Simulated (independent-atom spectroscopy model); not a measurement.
# Angle-resolved photoemission from 3.6 nm Pd on InP

Simulated: angle-resolved photoelectron peak ratio of a uniform film on a substrate, with effective attenuation lengths from TPP-2M inelastic mean free paths (nominal band gaps) corrected for elastic scattering by the single-scattering albedo, Dirac-Hartree-Slater cross sections, magic-angle geometry in the dipole approximation. Angles are from the surface normal. Film Pd (11 g/cm³) on InP (4.81 g/cm³), photon energy 9251.7 eV, peaks Pd 2p3/2 (film) and In 2p3/2 (substrate).

Attenuation lengths: 5.42 nm for the film peak in the film, 4.97 nm for the substrate peak in the film and 8.48 nm in the substrate.

The ratio is R = R∞·[1 − exp(−d/(L_f cos θ))]/exp(−d/(L_s cos θ)), with L_f and L_s the first two lengths and R∞ = 1.514 the ratio of the bulk signals, which holds the third.

| emission angle (°) | film/substrate ratio |
| --- | --- |
| 0 | 1.52 |
| 10 | 1.55 |
| 20 | 1.66 |
| 30 | 1.87 |
| 40 | 2.26 |
| 45 | 2.57 |
| 50 | 3.01 |
| 55 | 3.67 |
